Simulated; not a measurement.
Mg4Te3S in space group Pmm2 (No. 25; Pearson symbol oP8) under volume change, r²SCAN (plane waves, PAW), shape and atoms relaxed at each volume.

```csv
V (Å³/atom),E − E(relaxed) (meV/atom),P (GPa),gap on the k-mesh (eV)
27.856,37.3,4.69,2.40
28.774,15.7,2.89,2.41
29.692,?,?,?
30.610,0.0,0.00,2.40
31.529,3.4,-1.15,2.36
32.447,?,?,?
33.365,27.6,-2.99,2.26
```

**Question.** Fill in the missing entries.

**Answer.** 
- 29.692, E − E(relaxed) (meV/atom): 3.7
- 29.692, P (GPa): 1.34
- 29.692, gap on the k-mesh (eV): 2.41
- 32.447, E − E(relaxed) (meV/atom): 12.9
- 32.447, P (GPa): -2.14
- 32.447, gap on the k-mesh (eV): 2.32

**Question.** What does a third-order Birch–Murnaghan fit give for V₀, B₀ and B′?

**Answer.** V₀ = 30.61 Å³/atom, B₀ = 41.2 GPa, B′ = 4.0.

The workflow started from a Materials Project entry (that database holds measured and hypothetical structures alike); the Crystallography Open Database copy checked does not list it. Whether it is the stable phase at ambient conditions was not checked. The r²SCAN relaxation kept the symmetry of its start; whether a distortion lowers the energy is not shown. Spin–orbit coupling is left out wherever it is not named.

Potentials: the later of the program's two PAW sets.
